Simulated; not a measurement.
An acoustic mirror alternates quarter-wave layers of high and low impedance; the larger the ratio, the fewer layers.

The yardstick is bcc W. Each row is paired with the reference. Frequency 3.5 GHz, 4 pairs, polycrystalline averages.

Methods, by column: density: LDA, relaxed cell; longitudinal speed: LDA, elastic tensor, Hill average.

Runs started from generated or typed cells of the structure named: bcc W; Cs2SnI6. Not checked to be the ambient phase: Rb2WCl6 (Fm-3m, cF36). Its W(IV) has an open 5d² shell, but it was run without starting moments or a Hubbard term, so its row is less certain than the others. Known as high-pressure phases, here at zero pressure: SnO2 (Pbcn, oP12). Spin–orbit coupling is left out unless named.

Definitions used: Z = ρ v_l; layer = v_l/4f; ratio = larger Z over smaller Z; isolation ≈ 20 × 4 × log₁₀(ratio), up to a constant set by the substrate.

```tsv
crystal	density (g/cm³)	v_l (km/s)	impedance (MRayl)	quarter wave (nm)	impedance ratio	isolation (dB)
Rb2WCl6 (Fm-3m, cF36)	4.34	3.06	13.28	219	7.828	71
bcc W, reference	19.80	5.25	103.95	375	1.000	0
LiCl (rock salt)	2.30	5.81	(withheld)	(withheld)	(withheld)	(withheld)
CuCl (zinc blende)	4.66	4.42	(withheld)	(withheld)	(withheld)	(withheld)
SnO2 (Pbcn, oP12)	7.18	6.58	47.24	470	2.200	27
Cs2SnI6 (Fm-3m)	5.30	2.26	(withheld)	(withheld)	(withheld)	(withheld)
```

### Question
Some entries are withheld; supply them.

### Answer

- CuCl: Z = 4.66 × 4.42 = 20.60 MRayl; quarter wave: 4.42 km/s/(4 × 3.5 GHz) = 316 nm; impedance ratio: larger of 20.60/103.95 and its inverse = 5.046; isolation: 20 × 4 × log₁₀(5.046) = 56 dB.
- Cs2SnI6: Z = 5.30 × 2.26 = 11.98 MRayl; quarter wave: 2.26 km/s/(4 × 3.5 GHz) = 161 nm; impedance ratio: larger of 11.98/103.95 and its inverse = 8.677; isolation: 20 × 4 × log₁₀(8.677) = 75 dB.
- LiCl: Z = 2.30 × 5.81 = 13.36 MRayl; quarter wave: 5.81 km/s/(4 × 3.5 GHz) = 415 nm; impedance ratio: larger of 13.36/103.95 and its inverse = 7.781; isolation: 20 × 4 × log₁₀(7.781) = 71 dB.

In order of impedance ratio, highest first: Cs2SnI6 (8.677 ± 0.56), Rb2WCl6 (Fm-3m, cF36) (7.828 ± 0.50) ≈ LiCl (7.781 ± 0.50), CuCl (5.046 ± 0.32), SnO2 (Pbcn, oP12) (2.200 ± 0.14). LDA overbinds soft halides: the real LiCl and CuCl are less dense and slower by more than the allowances used here, so their real ratios to W are larger. The ± leaves this bias out; it follows from allowances picked for this note (density 4 %, longitudinal speed 5 %), carried to first order and added in quadrature, each row's own inputs moving alone; ≈ joins neighbours closer than their two ± added in quadrature.

Sputtered films are textured or amorphous and softer than these crystals; shear waves need a mirror of their own. Where several phases of a formula are at hand, those over 0.1 eV/atom above the lowest were not drawn (by r²SCAN where it compared them, else by the largest value; a layered or molecular lowest phase counts only with a dispersion term); other phases could lie lower still. Rows are a sample by related chemistry or structure, familiar materials first, kept where one row at least reaches a ratio of 2.5. Limits of the draw: impedance over 8 MRayl; for moduli and speeds, an anisotropy index under 2.5, no layered crystals; no unfamiliar magnets, and cubic perovskites only if shown or known to be stable. As a rule kept out of such tables: 4f compounds, open-shell compounds run without a Hubbard term (Rb2WCl6 is an exception here), cells found unstable in the tests at hand, cells close to a higher symmetry, and runs set to a pressure or over 12 % in volume from the crystal's fullest run.
